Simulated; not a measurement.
### Question
MgSnN₂ in space group Pna2_1 (No. 33; Mg on 4a, Sn on 4a, N on 4a, N on 4a) is relaxed with LDA (plane waves, PAW). What lattice parameters of the conventional cell result?

### Answer
a = 5.859 Å, b = 6.815 Å, c = 5.427 Å.

### Question
Give the free coordinates with the occupied sites.

### Answer
In one choice of origin and axes:

```json
[
 {"atom": "Mg", "site": "4a", "symmetry": "1", "x": "0.4170", "y": "0.1246", "z": "0.4931"},
 {"atom": "Sn", "site": "4a", "symmetry": "1", "x": "0.0839", "y": "0.1257", "z": "0.9957"},
 {"atom": "N", "site": "4a", "symmetry": "1", "x": "0.0793", "y": "0.1225", "z": "0.3757"},
 {"atom": "N", "site": "4a", "symmetry": "1", "x": "0.0843", "y": "0.6270", "z": "0.3766"}
]
```

### Question
Is it a metal or does it have a gap at this level?

### Answer
A gap of 1.26 eV, direct.

Symmetry was held in the LDA relaxation. Scalar-relativistic: spin–orbit coupling is off unless named, which matters more the heavier the elements.

Potentials: the later of the program's two PAW sets.
